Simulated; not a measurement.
Li2TiTe3O12: Electric field gradients

The cell is a Materials Project structure (computed, not necessarily an observed phase), taken as it stands.

```xyz
18
Lattice="5.0166 0.0000 0.0000 0.0000 8.4451 0.0000 -0.0694 0.0000 5.2162" Properties=species:S:1:pos:R:3 pbc="T T T"
Li   -0.0347    5.8821    2.6081
Li    2.4736    6.8974    2.6081
Ti    0.0000    7.6570    0.0000
Te    2.5083    4.9744    0.0000
Te   -0.0347    0.6744    2.6081
Te    2.4736    3.2907    2.6081
O     1.2920    6.2600    0.7225
O     1.4745    3.5374    0.9475
O     0.9678    0.5630    0.9959
O     3.5244    4.8056    1.7124
O     3.9798    7.6726    1.7095
O     3.7481    2.0523    1.8686
O     1.1990    2.0523    3.3476
O     0.9674    7.6726    3.5068
O     1.4227    4.8056    3.5039
O     3.9794    0.5630    4.2204
O     3.4727    3.5374    4.2688
O     3.6551    6.2600    4.4938
```

Sites (sets of like atoms) are named by element and the number of their first atom in this list.

Level of theory: DFT, r2SCAN, plane waves and PAW, scalar-relativistic, 500 eV cutoff, Γ-centred 5×3×5 k-points, Fermi–Dirac smearing 0.02 eV.

V_zz is the principal component of the electric field gradient with the largest magnitude, η = (V_xx − V_yy)/V_zz and C_Q = eQV_zz/h. Directions are in the Cartesian axes of the cell vectors above, for the atom listed; none is given where the gradient is under 0.02 or η is above 0.95.

| site | first atom | first shell | V_zz (10²¹ V/m²) | η | direction of V_zz (x, y, z) |
| --- | --- | --- | --- | --- | --- |
| Li1 | 1 | 6 O at 2.02–2.34 Å | 0.099 | 0.72 | -0.66 0.00 0.75 |
| Li2 | 2 | 4 O at 1.92–2.31 Å; also 4 O at 2.51–3.05 Å | -0.21 | 0.11 | 0.81 0.00 -0.59 |
| Ti | 3 | 6 O at 1.94–2.04 Å | -2.45 | 0.44 | 0.10 0.00 0.99 |
| Te4 | 4 | 6 O at 1.91–2.01 Å, 2 Te at 3.10 Å; also 2 Li at 3.24 Å | 7.53 | 0.25 | 0.61 0.00 0.79 |
| Te5 | 5 | 6 O at 1.90–1.99 Å | -17.81 | 0.15 | -0.54 0.00 0.84 |
| Te6 | 6 | 6 O at 1.92–2.05 Å, 2 Te at 3.10 Å | -7.16 | 0.24 | 0.59 0.00 0.81 |
| O7 | 7 | 1 Te at 1.91 Å, 1 Ti at 2.04 Å, 2 Li at 2.31–2.34 Å | 13.31 | 0.34 | -0.65 0.67 0.37 |
| O8 | 8 | 2 Te at 1.95–2.01 Å, angle 103°; also 1 Li at 3.25 Å | 13.61 | 1.00 | – |
| O9 | 9 | 1 Te at 1.90 Å, 1 Ti at 1.94 Å, angle 102°; also 1 Li at 3.05 Å | 12.10 | 0.28 | -0.45 0.23 0.86 |
| O10 | 10 | 2 Te at 2.00–2.05 Å, 1 Li at 2.02 Å; also 1 Li at 2.51 Å | -11.70 | 0.97 | – |
| O11 | 11 | 2 Li at 1.92–2.24 Å, 1 Te at 1.98 Å, 1 Ti at 2.00 Å | 8.54 | 0.20 | 0.30 0.78 0.55 |
| O12 | 12 | 2 Te at 1.92–1.99 Å, angle 135° | 16.56 | 0.53 | 0.71 -0.70 -0.10 |

At O7 V_zz points along its shortest bond, to Te (within 1°). At O12 V_zz runs parallel to the line that joins its two neighbours (within 6°).

At this cell the r2SCAN pressure is -7 GPa, so with r2SCAN the cell would shrink if it were relaxed. The entry's cell may itself be off. The largest force is 0.7 eV/Å, so the atoms aren't at the calculated equilibrium and relaxing them would move these values. Without spin–orbit coupling the gradients at and beside Te can be off by some per cent, at some sites by more. With these PAW files V_zz is typically within 2 to 3 % of all-electron values, but misses above 10 % occur on Li. Where η is near 1 the sign of V_zz means little.

Timing: the run behind this (18 atoms in its input) needed 70 s of wall time on one thread of AMD EPYC 9R45 (Zen 5). Command: `dft run input.yaml --threads 1 --pin off --max-ram 2560MiB --backend cpu --events-out ev --progress --plain --runs-dir out`. The host was shared with other jobs. The program was a development build.
